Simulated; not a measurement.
A run. Input:

Input:
```yaml
crystal:
  lattice:
    - [3.4970862773, 0.0, 0.0]
    - [-1.7485431387, 3.0285655554, 0.0]
    - [0.0, 0.0, 5.4402329913]
  atoms:
    - { symbol: Lu, position: [0.3333333333, 0.6666666667, 0.75] }
    - { symbol: Lu, position: [0.6666666667, 0.3333333333, 0.25] }
kpoints:
  mp_grid: { grid: [13, 13, 8] }
  band_path:
    path:
      - [[0.0, 0.0, 0.0], [0.5, 0.0, 0.0], [0.3333333333, 0.3333333333, 0.0], [0.0, 0.0, 0.0], [0.0, 0.0, 0.5], [0.5, 0.0, 0.5], [0.3333333333, 0.3333333333, 0.5], [0.0, 0.0, 0.5]]  # Γ-M-K-Γ-A-L-H-A
      - [[0.5, 0.0, 0.5], [0.5, 0.0, 0.0]]  # L-M
      - [[0.3333333333, 0.3333333333, 0.5], [0.3333333333, 0.3333333333, 0.0]]  # H-K
    npoints: 12
hamiltonian:
  xc: r2scan
  dispersion: d4
  pseudopotentials: { paw: { folder: ./paw }, kind: paw }
scf:
  n_extra_bands: 8
  convergence: { dr2_threshold: 0.0000000001 }
  occupations: { method: gaussian, width: 0.1 }
checkpoint: { write: metal.run }
output:
  forces: true
  stress: true
  eigenvalues: true
  cutoff_correction: 700 eV
  dos:
    e_range: [-15.0, 12.0]
    de: 0.05
    nscf_kmesh: { grid: [20, 20, 12] }
    projected: { site_lists: { cell: [Lu] } }
```

Output (shortened):

```
Lu: projections on atomic orbitals take those of the free atom [Kr 4d10] 4f14 5s2 5p6 5d1 6s2, of charge +0.00 (hamiltonian.pseudopotentials.projection_atoms) …
Pseudopotential: Lu, paw, valence charge 25
Functional definition: r2SCAN
Crystal: 2 atoms, lattice volume = 57.618 Å³
Basis set: ecut = 500 eV, 1459 PW (Γ), exchange–correlation on 108×108×160 points (64 copies of the dense FFT grid, shifted against one another)
Bands: 33, of which v1, the nominal top of the filled ones, is band 25 counted from 1 (24 counted from 0)
Symmetry: 24 space group operations
Space group: P63/mmc (ITA 194), of the structure as read, at distance tolerance 3.9e-5 Å
k-points: 105 of 1352
iter 1 solved again at ethr=3.50e-4 eV; its pass at ethr=3.10e-3 eV (dr2=1.75e-1 eV) is discarded
SCF iter   1: F=—  HF=-29488.544358 eV  |F-HF|=—  |Δ(HF+E_count)|=         —  Δρ=1.79e-2  dr2=1.75e-1  dr2_τ=1.18e-2  ethr=3.50e-4  ⟨swp⟩=1.4  Hψ=19497  notcnv=0
preconditioner: auto → Kerker (q_TF=auto, 2.665 Å⁻¹)
SCF iter   2: F=—  HF=-29488.655990 eV  |F-HF|=—  |Δ(HF+E_count)|=   1.12e-1  Δρ=1.44e-2  dr2=1.40e-1  dr2_τ=5.59e-3  ethr=3.49e-4  ⟨swp⟩=3.2  Hψ=7730  notcnv=0
SCF iter   3: F=—  HF=-29488.650660 eV  |F-HF|=—  |Δ(HF+E_count)|=   5.33e-3  Δρ=1.03e-2  dr2=6.94e-2  dr2_τ=1.70e-3  ethr=2.79e-4  ⟨swp⟩=2.8  Hψ=6858  notcnv=0  defer=214
SCF iter   4: F=—  HF=-29488.659671 eV  |F-HF|=—  |Δ(HF+E_count)|=   9.01e-3  Δρ=4.26e-3  dr2=9.42e-3  dr2_τ=8.72e-4  ethr=1.39e-4  ⟨swp⟩=2.0  Hψ=6278  notcnv=0  defer=214
SCF iter   5: F=—  HF=-29488.661245 eV  |F-HF|=—  |Δ(HF+E_count)|=   1.57e-3  Δρ=9.62e-4  dr2=6.01e-4  dr2_τ=8.18e-5  ethr=1.88e-5  ⟨swp⟩=2.0  Hψ=6348  notcnv=0  defer=214
SCF iter   6: F=—  HF=-29488.661335 eV  |F-HF|=—  |Δ(HF+E_count)|=   8.94e-5  Δρ=1.98e-4  dr2=1.71e-5  dr2_τ=1.49e-6  ethr=1.20e-6  ⟨swp⟩=2.0  Hψ=5652  notcnv=0  defer=214
SCF iter   7: F=—  HF=-29488.661350 eV  |F-HF|=—  |Δ(HF+E_count)|=   1.54e-5  Δρ=5.03e-5  dr2=1.54e-6  dr2_τ=5.90e-8  ethr=3.42e-8  ⟨swp⟩=2.1  Hψ=5914  notcnv=0  defer=214
SCF iter   8: F=—  HF=-29488.661350 eV  |F-HF|=—  |Δ(HF+E_count)|=   5.79e-7  Δρ=1.51e-5  dr2=1.76e-7  dr2_τ=6.75e-9  ethr=3.08e-9  ⟨swp⟩=3.7  Hψ=8303  notcnv=0  defer=214
SCF iter  11: F=-29488.661350 eV  HF=-29488.661350 eV  |F-HF|=1.09e-11  |Δ(HF+E_count)|=  5.09e-11  Δρ=2.64e-7  dr2=2.09e-11  dr2_τ=3.05e-12  ethr=1.00e-12  ⟨swp⟩=11.5  Hψ=21427  notcnv=0
SCF 1 converged in 11 iterations: F = -29488.661350 eV  dr2 = 2.09e-11
NSCF: frozen V_eff on 111 k-points
NSCF: frozen V_eff on 308 k-points
SCF converged after 11 iterations
Free energy (F): -29488.661350 eV
Harris-Foulkes:  -29488.661350 eV  (|F-HF|=1.09e-11)
Internal energy: -29488.644494 eV  (E = F + TS)
E sigma→0 (E₀):  -29488.652922 eV
Entropy (-TS):   -0.016856 eV (-8.428 meV/atom)
Estimated correction to a cutoff of 700 eV: -0.002685 eV
Fermi energy:    13.776695 eV
--- Per-component energies (eV) ---
  E_band       = -23.709101
  E_kinetic    = 836.284706
  E_local      = -13619.820368  (includes V_loc(G=0)·N_el)
  E_nonlocal   = 1346.645036
  E_hartree    = 5687.015926
  E_xc         = -410.044512
  E_vxc        = -570.687631  (∫ρ·V_xc dr)
  E_paw        = -14853.796994  (= ΣΔE_a)
  E_vpaw       = 577.414778  (= ΣTr[D̂ρ^β])
  E_aug_tail   = -0.000021  (compensation charges beyond the density's cutoff)
  E_vtau       = 32.422842  (kinetic-family band-sum trace: ∫τ·v_τ [+ j·A + Jᵃ·Aᵃ] dr)
  E_ewald      = -8476.158610
  E_disp       = -0.115867  (pairwise vdW)
  E_core_change = 1.346210  (= ΣΔE_core)
  E_smearing   = -0.016856  (= −TS)
  E_closure    = 0.000000  (closes the sum)
  Σ components = -29488.661350   (vs F -29488.661350, Δ=0.00e0)
  [band-id]    e_kinetic+e_local+e_nonlocal+2·e_hartree+e_vxc+e_vpaw+e_augmentation_tail+e_vtau = -23.708805   (vs E_band -23.709101, Δ=2.96e-4)
--- Forces (eV/Å), atoms counted from 1 ---
  atom   1  Lu     0.00000000     0.00000000     0.00000000
  atom   2  Lu     0.00000000     0.00000000     0.00000000
  max |Σ_I F_I| component: 4.63e-18 eV/Å
--- Stress (GPa, compression-positive) ---
       -0.000206       0.000000       0.000000
        0.000000      -0.000206       0.000000
        0.000000       0.000000      -0.004548
  P = ⅓ Tr σ = -0.0017 GPa (-0.017 kbar)
--- Band table (eV; the first three rows and the last of 105) ---
  k-point 0: bands = ["-44.0212", "-43.9803", "-14.3470", "-13.8817", "-13.8817", "-13.7920", "-13.7920", "-13.7625", "7.4630", "8.8020", "8.8135", "8.8223", "8.8462", "8.8462", "8.8526", "8.8526", "8.8653", "8.8653", "8.8722", "8.8981", "8.8981", "8.9194", …
  k-point 1: bands = ["-44.0197", "-43.9819", "-14.3259", "-13.8783", "-13.8783", "-13.7954", "-13.7954", "-13.7861", "7.5863", "8.7981", "8.8192", "8.8201", "8.8371", "8.8371", "8.8589", "8.8589", "8.8646", "8.8646", "8.8716", "8.9026", "8.9026", "8.9196", …
  k-point 2: bands = ["-44.0152", "-43.9863", "-14.2655", "-13.8687", "-13.8687", "-13.8525", "-13.8052", "-13.8052", "7.9462", "8.7943", "8.8117", "8.8294", "8.8294", "8.8315", "8.8469", "8.8469", "8.8689", "8.8803", "8.8803", "8.9088", "8.9088", "8.9201", …
  k-point 104: bands = ["-43.9810", "-43.9810", "-14.2251", "-14.2251", "-14.0666", "-14.0666", "-13.8580", "-13.8580", "8.8397", "8.8397", "8.8444", "8.8444", "8.8483", "8.8483", "8.8565", "8.8565", "8.8679", "8.8679", "8.8739", "8.8739", "8.8993", "8.8993", …
```

Cost: about 60 core-seconds (a rough figure) on shared cores.

Space group P6_3/mmc (hcp (Mg type)). The r²SCAN+D4 relaxation kept the symmetry of its start. The pairwise dispersion correction was not fitted to metals. Spin–orbit coupling is left out wherever it is not named.

Potentials: the earlier of the program's two PAW sets. The files were generated under PBE; for other functionals the program regenerates the frozen cores, and for LDA and PBEsol the local potential too.

The program is a plane-wave DFT code.
